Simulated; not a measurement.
# CmSb (rocksalt structure)

The computed numbers are results of PBE, scalar-relativistic (collinear spin) in a plane-wave PAW code at 420 eV, 10×10×10 k-mesh, Gaussian smearing of 0.05 eV. The datasets are the program's generated set soft_2.

```xyz
2
Lattice="0.0000 3.1583 3.1583 3.1583 0.0000 3.1583 3.1583 3.1583 0.0000" Properties=species:S:1:pos:R:3 pbc="T T T"
Cm    3.1583    3.1583    3.1583
Sb    0.0000    0.0000    0.0000
```

The cell was built from a prototype; rock salt is the usual structure of such lanthanide and actinide compounds.

The geometry is fixed. Moments are started on Cm in several ways. q is the propagation vector of an order in a doubled cell, in units of this cell's reciprocal vectors; doubled cells take an equivalent mesh or are counted from a ferromagnetic run in the same cell, unless said otherwise. Energies count from the first row, the state in which the cell was relaxed.

The starts:
- ferromagnetic
- no spin polarisation
- antiparallel, q = (0, 0, 1/2)
- antiparallel, q = (0, 1/2, 1/2)

Task: Which start ends lowest?

Result: Lowest: ferromagnetic.

```tsv
start	largest typed moment (μB)	ΔE (meV/atom)	gap on the mesh (eV)	P (GPa)	final spin moments (μB)
ferromagnetic	7.48	0.0	metal	0.0	Cm 6.79; Sb -0.07
no spin polarisation	0.00	2660.1	metal	-4.5	none
antiparallel, q = (0, 0, 1/2)	7.00	3.2	metal	0.1	Cm 6.77, -6.77
antiparallel, q = (0, 1/2, 1/2)	7.00	2.4	metal	0.0	Cm 6.75, -6.75
```

The next distinct energy lies only 2.4 meV/atom above the lowest at one geometry; relaxing each state, or a finer mesh, could change the order.

The program noted a lower state or an instability beside: antiparallel, q = (0, 0, 1/2). The lower rows of the table may be what it saw.

The row without spin polarisation prices the pairing of the open shell's electrons, not a magnetic ordering energy.

Only orders that fit these small cells were tried, so the real crystal's order may be another.

Hund's first rule gives Cm³⁺ with 7 f electrons 7 unpaired spins, a spin moment of 7 μB; the run has 6.79 μB on Cm (atomic spheres) and 7.18 f electrons on orthogonalised orbitals. The moment is close to the ion's, so in this run the shell is localised and nearly fully polarised.

Without a U the 5f levels of Cm lie too near the Fermi level, so their share of the states there, and what hangs on it, is overstated. These numbers lack spin–orbit coupling. Site moments are of spin, integrated over atomic spheres.

A lower state of the open shells can't be excluded.

Cost: 6 of the runs behind this (inputs of 2 to 4 atoms) needed 2.6 to 36 s of wall time each (median 22 s), on 2 threads (processor not recorded). The program was a development build.
